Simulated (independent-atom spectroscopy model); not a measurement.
X-ray reflectivity of W / TaN / SiC / Nb / SiO₂

Model calculation of the specular X-ray reflectivity by Parratt recursion with Névot-Croce roughness and Henke factors; no beam divergence or background; θ is the grazing angle of incidence, not 2θ. Photon energy 8047.8 eV; layers from the top.

| layer | density (g/cm³) | thickness (nm) | roughness of its top (nm) |
| --- | --- | --- | --- |
| W | 18.27 | 52.2 | 0.7 |
| TaN | 12.16 | 20.5 | 0.18 |
| SiC | 2.82 | 2.79 | 0.71 |
| Nb | 7.87 | 2.02 | 0.67 |
| SiO₂ | 2.2 | substrate | 0.67 |

(θ (°), log₁₀ R): (0.060, -0.01), (0.070, -0.01), (0.080, -0.01), (0.090, -0.01), (0.100, -0.01), (0.110, -0.02), (0.120, -0.02), (0.130, -0.02), (0.140, -0.02), (0.150, -0.02), (0.160, -0.02), (0.170, -0.03), (0.180, -0.03), (0.190, -0.03), (0.200, -0.03), (0.210, -0.03), (0.220, -0.03), (0.230, -0.04), (0.240, -0.04), (0.250, -0.04), (0.260, -0.04), (0.270, -0.05), (0.280, -0.05), (0.290, -0.05), (0.300, -0.05), (0.310, -0.05), (0.320, -0.06), (0.330, -0.06), (0.340, -0.06), (0.350, -0.07), (0.360, -0.07), (0.370, -0.07), (0.380, -0.08), (0.390, -0.08), (0.400, -0.09), (0.410, -0.09), (0.420, -0.10), (0.430, -0.10), (0.440, -0.11), (0.450, -0.12), (0.460, -0.13), (0.470, -0.14), (0.480, -0.15), (0.490, -0.17), (0.500, -0.19), (0.510, -0.22), (0.520, -0.26), (0.530, -0.32), (0.540, -0.40), (0.550, -0.49)

The reflectivity stays below one half from 0.53° on. Away from its ends the grid shows no minima deeper than 0.02 in log₁₀ R, and log₁₀ R is -0.5 at 0.55°.
